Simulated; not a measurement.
### Question
InPd (nearly CsCl type, P4/mmm) is relaxed with plane-wave PAW r²SCAN. What lattice parameters of the conventional cell result?

### Answer
a = 3.266 Å, c = 3.276 Å.

The cell lies within 0.08 Å of space group Pm-3m (CsCl type), and the small difference between a and c may be an artefact of the k-mesh (13×13×12 in the final run), which doesn't treat the axes alike. The cell was relaxed with r²SCAN under the symmetry of its start. No spin polarisation was allowed. Axis ratios of metals converge slowly with the k-mesh, so a and c are less sure than the volume.

Potentials: the earlier of the program's two PAW sets. The files were generated under PBE; for other functionals the program regenerates the frozen cores, and for LDA and PBEsol the local potential too.
